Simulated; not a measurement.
## Property card for two-dimensional Bi2VTe4

Bi2VTe4:
```xyz
7
Lattice="4.3247 0.0000 0.0000 -2.1624 3.7453 0.0000 0.0000 0.0000 48.0000" Properties=species:S:1:pos:R:3 pbc="T T F"
Te     0.0000     0.0000    29.3778
Bi     2.1624     1.2484    20.3664
Te     2.1624     1.2484    25.4266
Bi     0.0000     2.4969    27.6336
Te     0.0000     2.4969    22.5734
V      0.0000     0.0000    24.0000
Te     0.0000     0.0000    18.6222
```
The run is spin-polarised; directions of the spins, atom by atom: 0 0 0 0 0 ↑ 0.
The layer is periodic in x and y and isolated along z.

Method: plane-wave PAW PBE. Lattice and atoms are relaxed at this level; other levels are named.

**Structure**

```
Quantity                                    Result
-------------------------------------  -----------
In-plane lattice                       a = 4.325 Å
Distance between the outermost nuclei      10.76 Å
```

**Electronic structure**

```
Quantity                                                                                                                               Result
---------------------------------------------------------------------------------------  ----------------------------------------------------
Band gap                                                                                                                   0.16 eV (indirect)
Valence-band maximum                                                                     off the standard path, at k = (-0.120, 0.167, 0.000)
Conduction-band minimum                                                                               on the Γ–M line, 17 % of the way from Γ
Ionisation potential (Kohn–Sham)                                                                                                      4.06 eV
Electron affinity (Kohn–Sham)                                                                                                         3.90 eV
Electron effective mass, in the valley on the Γ–M line, 17 % of the way from Γ                                0.13 along x, 0.14 along y (mₑ)
Hole effective mass, in the valley off the standard path, at k = (-0.120, 0.167, 0.000)                       0.72 along x, 0.60 along y (mₑ)
```

**Magnetism**

```
Item                      Result
--------------  ----------------
Magnetic order     ferromagnetic
Net moment      0.43 μB per atom
```

Space group P-3m1 (MnBi2Te4-type). The layer was typed in or built on a layer type; whether it exists free-standing was not checked. Symmetry was held in the PBE relaxation; whether a distortion lowers the energy is not shown. Magnetic state: ferromagnetic, chosen from 3 collinear starts compared on coarse meshes (ties went to the first, and starts can fall back to one state), not a proven ground state. No Hubbard U is applied. The principal axes of the hole valley lie well off x and y, so its lightest and heaviest masses differ more than the two listed. Spin–orbit coupling is left out wherever it is not named.

Potentials: the later of the program's two PAW sets.
